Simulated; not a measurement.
From the elastic tensor of SnF₄ to moduli and sound speeds

Computed with DFT PBE, scalar-relativistic, plane waves, PAW. Cutoff 420 eV, 8×8×8 k-points (Γ-centred), fixed occupations. No spin polarisation.

Space group I4/mmm (No. 139), tetragonal, a = 4.161 Å, c = 8.762 Å. Around Sn lie 2 F at 1.90 Å and 4 F at 2.08 Å; around F on a site of symmetry 4mm lies 1 Sn at 1.90 Å; F on a site of symmetry mmm has 2 Sn at 2.08 Å.

The cell was found by a structure search, and a cell as deposited in COD relaxes into it. Spin–orbit coupling is left out, which matters for heavy elements. No dispersion correction is applied, so modes and constants that involve weak contacts between layers, chains or molecules come out too soft.

Relaxed-ion constants (GPa, on the Cartesian axes of the calculation):
C11 = 223.2, C12 = 9.3, C13 = -1.8, C22 = 223.2, C23 = -1.8, C33 = 9.9, C44 = 12.3, C55 = 12.3, C66 = 17.7 GPa; the others vanish.

Density 4.263 g/cm³; 5 atoms in 75.84 Å³.

```json
{"Bulk modulus, Voigt / Reuss / Hill": "52.0 / 8.8 / 30.4 GPa", "Shear modulus, Voigt / Reuss / Hill": "38.5 / 13.7 / 26.1 GPa", "Young's modulus": "61 GPa", "Poisson ratio": "0.166", "Pugh ratio B/G": "1.16 (under 1.75, the rule of thumb for brittle)", "Universal anisotropy index": "13.91", "Longitudinal and transverse sound speeds": "3911 and 2475 m/s", "Debye temperature from the mean sound speed": "327 K"}
```

The PBE elastic-constant run behind this (5 atoms in its input) took 5.7 min on one thread of Arm Neoverse V1, with a peak memory of 0.51 GiB. The command was `dft run input.yaml --threads 1 --pin off --max-ram 2560MiB --backend cpu --events-out ev --progress --plain --runs-dir out`. The host was shared with other jobs. The program was a development build.
